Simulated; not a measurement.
# A decomposition energy, worked out: CaBW

All numbers below come from an electronic-structure code, DFT PBE, scalar-relativistic, plane waves, PAW. All cells share a 420 eV cutoff and Γ-centred k meshes spaced at most about 0.3 Å⁻¹ (about 0.25 or finer for metals, 2π included). No spin polarisation.

The zero of energy is the elements' standard structures at the same level; no fitted shifts are applied.

Temperature and zero-point effects are left out. These runs have no spin–orbit coupling, which can matter for W.

A trial structure of CaBW (reached from: MgMnGe type (P4/nmm); relaxed: space group P4/nmm (No. 129), a = 4.231 Å, c = 6.636 Å) has a formation energy of 0.291 eV/atom. At its composition the lowest mixture among the elements and 8 reference phases computed alike (others may be missing) consists of these:

```tsv
phase	source	ΔE_f (eV/atom)
Ca (solid)	element	0.000
BW (I4_1/amd)	COD	-0.373
```

Question: Write the balanced decomposition and find its energy per atom, per formula unit and per mole of formula units.

Answer: Balancing Ca, B and W gives CaBW → Ca + BW. The left side holds 3 atoms, and the products take 1/3 (Ca) and 2/3 (BW) of them. The mixture therefore lies at 1/3 × (0.000) + 2/3 × (-0.373) = -0.249 eV/atom. The reaction energy is -0.249 − (0.291) = -0.540 eV/atom. Times 3 atoms that is -1.620 eV per CaBW, and times 96.485 it is -156 kJ per mole of CaBW. Decomposition is downhill, so the trial structure is unstable against this mixture.
